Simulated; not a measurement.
FSi:
```yaml
crystal:
  lattice:
    - [3.92124, 0.00000, 0.00000]
    - [-1.96062, 3.39590, 0.00000]
    - [0.00000, 0.00000, 34.00000]
  atoms:
    - { symbol: Si, position: [0.33333, 0.66667, 0.48954] }
    - { symbol: Si, position: [0.66667, 0.33333, 0.51046] }
    - { symbol: F, position: [0.33333, 0.66667, 0.44222] }
    - { symbol: F, position: [0.66667, 0.33333, 0.55778] }
```
The layer is periodic in x and y and isolated along z.

Relaxed with r²SCAN+D4. Special points in fractions of this cell's reciprocal vectors: Γ (0.000, 0.000, 0.000); M (0.500, 0.000, 0.000); K (0.333, 0.333, 0.000).

List the band energies nearest the valence-band maximum at these points for DFT-r²SCAN+D4 with PAW potentials.

In eV from the valence-band maximum; about four levels below and three above (degenerate sets whole), none deeper than 8.9 eV; … stands for higher levels left out; points with the same levels are listed once.

```csv
k,below,above
Γ,-5.56 -5.56 0.00 0.00,0.81 3.97 3.97
M,-5.61 -5.14 -4.30 -1.24,1.89 4.40 5.08
K,-5.76 -4.64 -4.64 -2.75,4.84 4.84 …
```

Space group P-3m1 (capped honeycomb (chair)-type). The layer was typed in or built on a layer type; whether it exists free-standing was not checked. The r²SCAN+D4 relaxation kept the symmetry of its start; whether a distortion lowers the energy is not shown.

Potentials: the later of the program's two PAW sets.
